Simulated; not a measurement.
Input file for the program:

Input:
```yaml
crystal:
  lattice:
    - [2.5107117349, 0.0, 0.0]
    - [-1.2553558675, 2.174340144, 0.0]
    - [0.0, 0.0, 4.1457996049]
  atoms:
    - { symbol: Cu, position: [0.3333333333, 0.6666666667, 0.25] }
    - { symbol: Cu, position: [0.6666666667, 0.3333333333, 0.75] }
kpoints:
  mp_grid: { grid: [19, 19, 10] }
  band_path:
    path:
      - [[0.0, 0.0, 0.0], [0.5, 0.0, 0.0], [0.3333333333, 0.3333333333, 0.0], [0.0, 0.0, 0.0], [0.0, 0.0, 0.5], [0.5, 0.0, 0.5], [0.3333333333, 0.3333333333, 0.5], [0.0, 0.0, 0.5]]  # Γ-M-K-Γ-A-L-H-A
      - [[0.5, 0.0, 0.5], [0.5, 0.0, 0.0]]  # L-M
      - [[0.3333333333, 0.3333333333, 0.5], [0.3333333333, 0.3333333333, 0.0]]  # H-K
    npoints: 12
basis: { xc_grid: 2 }
hamiltonian:
  xc: pbesol
  pseudopotentials: { paw: { folder: ./paw }, kind: paw }
scf:
  n_extra_bands: 8
  convergence: { dr2_threshold: 0.0000000001 }
  occupations: { method: gaussian, width: 0.1 }
checkpoint: { write: metal.run }
output:
  forces: true
  stress: true
  eigenvalues: true
  cutoff_correction: 700 eV
  dos:
    e_range: [-15.0, 12.0]
    de: 0.05
    nscf_kmesh: { grid: [28, 28, 15] }
    projected: { site_lists: { cell: [Cu] } }
```

Output (shortened):

```
Pseudopotential: Cu, paw, valence charge 19
Functional definition: PBEsol
Crystal: 2 atoms, lattice volume = 22.633 Å³
Basis set: ecut = 420 eV, 427 PW (Γ), exchange–correlation on 36×36×60 points (8 copies of the dense FFT grid, shifted against one another)
Bands: 27, of which v1, the nominal top of the filled ones, is band 19 counted from 1 (18 counted from 0)
Symmetry: 24 space group operations
Space group: P63/mmc (ITA 194), of the structure as read, at distance tolerance 2.8e-5 Å
k-points: 240 of 3610
SCF iter   1: F=—  HF=-13179.757795 eV  |F-HF|=—  |Δ(HF+E_count)|=         —  Δρ=2.99e-1  dr2=1.19e1  ethr=3.10e-3  ⟨swp⟩=5.0  Hψ=24788  notcnv=0  defer=161
preconditioner: auto → none
SCF iter   2: F=—  HF=-13178.110304 eV  |F-HF|=—  |Δ(HF+E_count)|=    1.65e0  Δρ=1.38e-1  dr2=2.80e0  ethr=3.10e-3  ⟨swp⟩=2.1  Hψ=12290  notcnv=0  defer=533
SCF iter   3: F=—  HF=-13177.583011 eV  |F-HF|=—  |Δ(HF+E_count)|=   5.27e-1  Δρ=3.56e-2  dr2=1.89e-1  ethr=3.10e-3  ⟨swp⟩=2.1  Hψ=9412  notcnv=0  defer=537
SCF iter   4: F=—  HF=-13177.544803 eV  |F-HF|=—  |Δ(HF+E_count)|=   3.82e-2  Δρ=2.67e-3  dr2=5.12e-4  ethr=4.98e-4  ⟨swp⟩=2.1  Hψ=9664  notcnv=0  defer=538
SCF iter   5: F=—  HF=-13177.547384 eV  |F-HF|=—  |Δ(HF+E_count)|=   2.58e-3  Δρ=5.80e-4  dr2=4.59e-5  ethr=1.35e-6  ⟨swp⟩=2.2  Hψ=9898  notcnv=0  defer=538
SCF iter   6: F=—  HF=-13177.547377 eV  |F-HF|=—  |Δ(HF+E_count)|=   7.06e-6  Δρ=1.92e-5  dr2=3.56e-8  ethr=1.21e-7  ⟨swp⟩=2.2  Hψ=8654  notcnv=0  defer=538
SCF iter   7: F=—  HF=-13177.547374 eV  |F-HF|=—  |Δ(HF+E_count)|=   2.99e-6  Δρ=1.64e-6  dr2=1.94e-10  ethr=9.36e-11  ⟨swp⟩=2.0  Hψ=9952  notcnv=0  defer=538
SCF iter   8: F=-13177.547374 eV  HF=-13177.547374 eV  |F-HF|=0.00e0  |Δ(HF+E_count)|=  1.06e-10  Δρ=1.37e-7  dr2=1.71e-12  ethr=1.00e-12  ⟨swp⟩=8.9  Hψ=27709  notcnv=0
SCF 1 converged in 8 iterations: F = -13177.547374 eV  dr2 = 1.71e-12
NSCF: frozen V_eff on 111 k-points
NSCF: frozen V_eff on 640 k-points
SCF converged after 8 iterations
Free energy (F): -13177.547374 eV
Harris-Foulkes:  -13177.547374 eV  (|F-HF|=0.00e0)
Internal energy: -13177.545240 eV  (E = F + TS)
E sigma→0 (E₀):  -13177.546307 eV
Entropy (-TS):   -0.002135 eV (-1.067 meV/atom)
Estimated correction to a cutoff of 700 eV: -0.005143 eV
Fermi energy:    17.129109 eV
--- Per-component energies (eV) ---
  E_band       = -707.910739
  E_kinetic    = 525.772076
  E_local      = -8847.858724  (includes V_loc(G=0)·N_el)
  E_nonlocal   = 1780.566893
  E_hartree    = 3744.605580
  E_xc         = -138.226699
  E_vxc        = -179.182912  (∫ρ·V_xc dr)
  E_paw        = -3555.657889  (= ΣΔE_a)
  E_vpaw       = -1476.421261  (= ΣTr[D̂ρ^β])
  E_aug_tail   = 0.001872  (compensation charges beyond the density's cutoff)
  E_ewald      = -6687.160754
  E_core_change = 0.412405  (= ΣΔE_core)
  E_smearing   = -0.002135  (= −TS)
  E_closure    =  0.000000  (closes the sum)
  Σ components = -13177.547374   (vs F -13177.547374, Δ=0.00e0)
  [band-id]    e_kinetic+e_local+e_nonlocal+2·e_hartree+e_vxc+e_vpaw+e_augmentation_tail = -707.910895   (vs E_band -707.910739, Δ=-1.56e-4)
--- Forces (eV/Å), atoms counted from 1 ---
  atom   1  Cu     0.00000000     0.00000000     0.00000000
  atom   2  Cu     0.00000000     0.00000000     0.00000000
  max |Σ_I F_I| component: 1.16e-18 eV/Å
--- Stress (GPa, compression-positive) ---
       -0.001233       0.000000       0.000000
        0.000000      -0.001233       0.000000
        0.000000       0.000000      -0.001533
  P = ⅓ Tr σ = -0.0013 GPa (-0.013 kbar)
--- Band table (eV; the first three rows and the last of 240) ---
  k-point 0: bands = ["-95.2751", "-95.2585", "-52.8418", "-52.7486", "-52.7486", "-52.7307", "-52.7307", "-52.7178", "7.3158", "11.6994", "13.8990", "13.9998", "13.9998", "14.2169", "14.2169", "14.5755", "14.5755", "15.3524", "15.3524", "15.7706", "20.8762", …
  k-point 1: bands = ["-95.2747", "-95.2589", "-52.8388", "-52.7482", "-52.7482", "-52.7312", "-52.7312", "-52.7208", "7.4081", "11.6390", "13.8805", "13.9840", "13.9840", "14.1991", "14.1991", "14.6162", "14.6162", "15.3465", "15.3465", "15.3680", "21.5172", …
  k-point 2: bands = ["-95.2735", "-95.2601", "-52.8300", "-52.7469", "-52.7469", "-52.7324", "-52.7324", "-52.7297", "7.6825", "11.4156", "13.8287", "13.9531", "13.9531", "14.1512", "14.1512", "14.6030", "14.7190", "14.7190", "15.3255", "15.3255", "23.0367", …
  k-point 239: bands = ["-95.2531", "-95.2531", "-52.8311", "-52.8311", "-52.8092", "-52.8092", "-52.7475", "-52.7475", "12.9029", "12.9029", "13.1712", "13.1712", "13.6365", "13.6365", "14.5277", "14.5277", "15.3888", "15.3888", "20.8933", "20.8933", …
```

Cost: very roughly 29 core-seconds on shared cores.

Space group P6_3/mmc (hcp (Mg type)). The workflow started from a Materials Project entry (that database holds measured and hypothetical structures alike); the Crystallography Open Database copy checked does not list it. It is not the phase usual at ambient conditions (space group No. 225). The PBEsol relaxation kept the symmetry of its start; of distortions, only those at the zone centre were tested. No spin polarisation was allowed.

Potentials: the earlier of the program's two PAW sets. The files were generated under PBE; for other functionals the program regenerates the frozen cores, and for LDA and PBEsol the local potential too.

The program is a plane-wave DFT code.
